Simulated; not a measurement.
An input:

Input:
```yaml
crystal:
  lattice:
    - [0.0, 2.0033987004, 2.0033987004]
    - [2.0033987004, 0.0, 2.0033987004]
    - [2.0033987004, 2.0033987004, 0.0]
  atoms:
    - { symbol: Li, position: [0.0, 0.0, 0.0] }
    - { symbol: H, position: [0.5, 0.5, 0.5] }
kpoints:
  mp_grid: { grid: [12, 12, 12] }
  band_path:
    path:
      - [[0.0, 0.0, 0.0], [0.5, 0.0, 0.5], [0.625, 0.25, 0.625]]  # Γ-X-U
      - [[0.375, 0.375, 0.75], [0.0, 0.0, 0.0], [0.5, 0.5, 0.5], [0.5, 0.25, 0.75], [0.5, 0.0, 0.5]]  # K-Γ-L-W-X
      - [VBM, CBM]
    npoints: 18
basis: { xc_grid: 2 }
hamiltonian:
  xc: pbe
  pseudopotentials: { kind: paw }
scf:
  n_extra_bands: 8
  convergence: { dr2_threshold: 0.0000000001 }
  occupations: { method: fixed }
checkpoint: { write: static.run }
output:
  forces: true
  stress: true
  eigenvalues: true
  cutoff_correction: 700 eV
  dos:
    e_range: [-15.0, 12.0]
    de: 0.05
    nscf_kmesh: { grid: [18, 18, 18] }
    projected: { site_lists: { cell: [H, Li] } }
```

Question: How many symmetry operations and irreducible k-points will the run report?

Answer: 48 operations, 72 of 1728 k-points.

Question: With a cutoff of 420 eV, how many plane waves at Γ?

Answer: 331.

It took very roughly 5 core-seconds on shared server cores.

Space group Fm-3m (rock salt). The PBE relaxation kept the symmetry of its start.

Potentials: the later of the program's two PAW sets.

The program is a plane-wave DFT code.
